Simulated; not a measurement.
Reading a calculation: AcSb in the NiAs-type structure

Computed with an electronic-structure code (plane waves, PAW, 600 eV cutoff): PBE, scalar-relativistic, no spin polarisation, Γ-centred 8×8×4 mesh, 0.05 eV Gaussian smearing. The datasets are the program's generated set soft_2.

The structure was built from a prototype; whether the compound forms in it isn't claimed.

The relaxed structure (symmetry read at 0.01 Å). It takes space group P6_3/mmc (No. 194, hexagonal). Conventional cell: a = 4.734 Å, b = 4.734 Å, c = 8.311 Å, α = 90.00°, β = 90.00°, γ = 120.00°. Ac (site symmetry -3m) is surrounded by 6 Sb at 3.43 Å. Sb (site symmetry -6m2) has 6 Ac at 3.43 Å as nearest neighbours. (Shells end 15 % past the nearest neighbour.)

Results at this level of theory:

* Volume: 40.32 Å³/atom
* Band gap: zero (semimetal)
* Density of states at the Fermi level: about 0.02 states/(eV·atom) (so small a value isn't resolved on this mesh)
* Bader charges: Ac 1.64; Sb -1.64 e
* f electrons (orthogonalised atomic orbitals): Ac 0.39
* Formation energy from the elements (0 K, uncorrected): -1.09 eV/atom
* Bulk modulus (Birch–Murnaghan): 45 GPa
* Pressure derivative B0′: 4.0

Problem. Should it be a metal or an insulator?

Solution. Formal charges Ac³⁺, Sb³⁻ balance and leave closed shells on every ion, yet the run finds no gap: the anions' valence bands overlap the cations' empty bands by 0.2 eV on the mesh. Semilocal functionals make gaps too small, by up to about 1 eV in such compounds, so the real crystal may have a narrow gap or be a semimetal.

Problem. How ionic is it?

Solution. Bader charges against formal ones: Ac +1.64 (+3), Sb −1.64 (−3). The cations give up 55 % of the formal charge; Bader charges stay under formal ones because the anions' density reaches into the cations' basins, the more so the higher the formal charge and the softer the anion.

Problem. How stiff is it, in energy terms?

Solution. B0·V0 = 45.4 GPa × 40.32 Å³ = 11.42 eV/atom sets the scale: near the minimum ΔE ≈ ½ B0 V0 x², with x = V/V0 − 1, and a pressure of 0.5 GPa squeezes the volume by about 1 %. At the ends of the curve: x = −5.5 % predicts 17.4 meV/atom and the run gives 19.1; x = +10.0 % predicts 56.9 meV/atom and the run gives 48.5. Compression costs more and expansion less than the parabola says, since the crystal stiffens as it shrinks; B0′ measures that.

No spin–orbit coupling, a notable omission for heavy elements.

Wall-clock times with 4 atoms in the input, where recorded: PBE fixed-volume relaxation (7 runs), 40 to 77 s each; PBE single point, 1.9 min. They ran on 2 threads (processor not recorded). This isn't a like-for-like benchmark. The program was a development build.
